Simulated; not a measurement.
MnF2:
```xyz
6
Lattice="3.4416 -3.4416 0.0000 3.4416 3.4416 0.0000 0.0000 0.0000 3.2939" Properties=species:S:1:pos:R:3 pbc="T T T"
Mn     0.0000     0.0000     0.0000
Mn     3.4416     0.0000     1.6470
F      4.7917     0.0000     0.0000
F      3.4416    -2.0915     1.6470
F      2.0915     0.0000     0.0000
F      3.4416     2.0915     1.6470
```
The run is spin-polarised.

Relaxed with r²SCAN. Signs of the starting moments, in the order of the atoms: + − 0 0 0 0.

Question: Give charges and volumes of the independent atoms from Bader basins, the unnamed program at the r²SCAN level (PAW).

Answer: 

| atom | Bader charge (e) | Bader volume (Å³) |
|---|---|---|
| Mn1 | +1.64 | 10.1 |
| Mn2 | +1.64 | 10.1 |
| F3 | -0.82 | 14.5 |

Space group P4_2/mnm (rutile). Symmetry was held in the r²SCAN relaxation, as lowered by the spin order. The final state is antiferromagnetic, chosen from 5 collinear starts compared on coarse meshes (ties went to the first, and starts can fall back to one state), not a proven ground state. Other orbital occupations within this spin state were not tried. No Hubbard U is applied.

Potentials: the later of the program's two PAW sets.
